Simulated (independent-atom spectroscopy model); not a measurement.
k-ratios are calculated against notional pure-element standards by Monte Carlo with 8000 tracks; absorption is included, secondary fluorescence is not, and H to Be give no line.

Q: At 15 keV and take-off angle 40° a compound of density 5.024 g/cm³ gives the k-ratios Na Kα 0.0727, Ga Lα 0.841. It holds only these elements. What is its simplest formula?

A: The composition follows by iterating the matrix correction: NaGa₄, with mass fractions Na 7.6 %, Ga 92.4 %. The matrix corrections, mass fraction over k-ratio, are Na 1.05, Ga 1.10; the escaping fractions of the generated X-rays are Na 0.68, Ga 0.64.

Run: 0.51 s of CPU time on 1 thread of Intel(R) Xeon(R) Processor @ 2.60GHz (shared host), peak memory 0.87 GiB. The time includes the standards where they had not yet been cached.
